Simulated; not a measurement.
# How far is this TaSi3 from the hull?

Level of theory: DFT PBE, scalar-relativistic, plane waves, PAW. Settings: cutoff 420 eV, Γ-centred meshes spaced at most about 0.3 Å⁻¹, and about 0.25 Å⁻¹ or finer for metals (2π included), Gaussian smearing. No spin polarisation.

Formation energies are uncorrected and refer to the elements' standard structures at the same level.

These are static total energies at zero pressure. These runs have no spin–orbit coupling, which can matter for Ta.

The competitors are the elements and 4 reference phases of this chemical system (from databases or known types: Ta2Si, Ta3Si, Ta5Si3, TaSi2), relaxed at the same level; other known phases may be missing.

The candidate was reached from: LiIn3 type (Pm-3m).

Space group Pm-3m (No. 221). a = 3.892 Å, b = 3.892 Å, c = 3.892 Å, α = 90.00°, β = 90.00°, γ = 90.00°
| atom | site | symmetry | x | y | z |
| --- | --- | --- | --- | --- | --- |
| Ta | 1b | m-3m | 0.5000 | 0.5000 | 0.5000 |
| Si | 3d | 4/mm.m | 0.5000 | 0.0000 | 0.0000 |

The lowest competing mixture at this composition:

| phase | space group | source | share of atoms | ΔE_f (eV/atom) |
| --- | --- | --- | --- | --- |
| Si | - | element | 0.2500 | -0.0007 |
| TaSi2 | P6_422 (No. 181) | COD | 0.7500 | -0.479 |

The lowest database cell of Si (-0.0007) lies slightly below the reference, hence the non-zero entry.

Question: What are the hull's energy here, the candidate's formation energy and its margin?

Answer: The hull lies at -0.359 eV/atom, the weighted sum of the last column. The candidate has 0.255 eV/atom, which is 0.61 eV/atom above it. The candidate matches no cell in the subsets of the Crystallography Open Database and the Materials Project at hand. A phase this far over the hull is unlikely to be made. It has the Cu3Au (L1_2) type.
